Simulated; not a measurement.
# AcSb (zincblende structure)

Level of theory: DFT, r²SCAN, scalar-relativistic, no spin polarisation; plane waves to 600 eV with PAW datasets, Γ-centred 6×6×6 mesh, 0.05 eV Gaussian smearing. The datasets are the program's generated set soft_2.

```cif
data_structure
_symmetry_space_group_name_H-M 'P 1'
_symmetry_Int_Tables_number 1
_cell_length_a 5.3190
_cell_length_b 5.3190
_cell_length_c 5.3190
_cell_angle_alpha 60.000
_cell_angle_beta 60.000
_cell_angle_gamma 60.000
_cell_volume 106.41
loop_
_atom_site_label
_atom_site_type_symbol
_atom_site_fract_x
_atom_site_fract_y
_atom_site_fract_z
_atom_site_occupancy
Ac1 Ac 0.00000 0.00000 0.00000 1
Sb1 Sb 0.25000 0.25000 0.25000 1
```

This is a trial structure made by placing the elements on a prototype's sites, so it needn't be the stable form.

Question: Which orbitals make up the states within about 0.6 eV of each band edge?

Answer: Valence edge: Sb 5p 68 %, Ac 6d 24 %. Conduction edge: Ac 6d 85 %. Shares are among the projected shells; the gap is 1.60 eV.

Density of states (tetrahedra, averaged over 0.3 eV; states/eV per cell of 2 atoms; energy in eV from the Fermi level; projections on Löwdin-orthogonalised atomic orbitals, summed over sites):

| E | total | Ac 6d | Ac 5f | Sb 5p | Ac 7s | Sb 5s |
| --- | --- | --- | --- | --- | --- | --- |
| -2.80 | 0.0 | 0.0 | 0.0 | 0.0 | 0.0 | 0.0 |
| -2.50 | 1.1 | 0.3 | 0.0 | 0.6 | 0.2 | 0.0 |
| -2.20 | 5.3 | 1.0 | 0.2 | 3.1 | 0.9 | 0.1 |
| -1.90 | 0.2 | 0.1 | 0.0 | 0.1 | 0.0 | 0.0 |
| -1.60 | 5.3 | 1.8 | 0.2 | 3.3 | 0.0 | 0.0 |
| -1.30 | 4.9 | 1.4 | 0.2 | 3.1 | 0.0 | 0.0 |
| -1.00 | 3.1 | 0.5 | 0.2 | 2.2 | 0.0 | 0.0 |
| -0.70 | 0.0 | 0.0 | 0.0 | 0.0 | 0.0 | 0.0 |
| -0.40 | 0.0 | 0.0 | 0.0 | 0.0 | 0.0 | 0.0 |
| -0.10 | 0.0 | 0.0 | 0.0 | 0.0 | 0.0 | 0.0 |
| 0.20 | 0.0 | 0.0 | 0.0 | 0.0 | 0.0 | 0.0 |
| 0.50 | 0.0 | 0.0 | 0.0 | 0.0 | 0.0 | 0.0 |
| 0.80 | 0.9 | 0.7 | 0.0 | 0.0 | 0.0 | 0.0 |
| 1.10 | 1.7 | 1.4 | 0.1 | 0.1 | 0.0 | 0.0 |
| 1.40 | 1.6 | 1.2 | 0.1 | 0.1 | 0.1 | 0.0 |
| 1.70 | 1.7 | 1.2 | 0.2 | 0.1 | 0.1 | 0.0 |
| 2.00 | 1.5 | 1.1 | 0.1 | 0.1 | 0.1 | 0.0 |
| 2.30 | 5.5 | 4.0 | 0.5 | 0.3 | 0.3 | 0.0 |
| 2.60 | 4.1 | 2.8 | 0.5 | 0.3 | 0.2 | 0.0 |
| 2.90 | 3.0 | 2.2 | 0.3 | 0.1 | 0.1 | 0.0 |
| 3.20 | 0.7 | 0.3 | 0.2 | 0.0 | 0.1 | 0.0 |
| 3.50 | 2.1 | 0.9 | 0.6 | 0.1 | 0.2 | 0.1 |
| 3.80 | 5.0 | 2.2 | 1.5 | 0.3 | 0.4 | 0.2 |
| 4.10 | 4.8 | 1.8 | 1.9 | 0.3 | 0.3 | 0.1 |
| 4.40 | 6.4 | 1.7 | 3.4 | 0.3 | 0.4 | 0.1 |
| 4.70 | 6.6 | 0.8 | 4.8 | 0.2 | 0.3 | 0.0 |
| 5.00 | 13.3 | 1.0 | 11.2 | 0.2 | 0.3 | 0.1 |

Formal charges Ac³⁺, Sb³⁻ balance and leave closed shells on every ion, so a band insulator is expected, and the gap is 1.60 eV.

The valence edge mixes anion p with metal states, so the bond is partly covalent and the gap isn't a plain transfer from Sb to Ac.

Semilocal functionals underestimate band gaps, commonly by a third or more. For elements this heavy, spin–orbit coupling would shift levels and gaps; it isn't included here.

Timing: a run of the r2SCAN single point behind this (2 atoms in its input) took 42 s of wall time on 2 threads of Arm Neoverse V1, with a peak memory of 0.96 GiB. The command was `dft run input.yaml --threads 2 --pin off --max-ram 3072MiB --backend cpu --events-out ev --progress --plain --runs-dir out`. The host was shared, so the time is rough. The program was a development build.
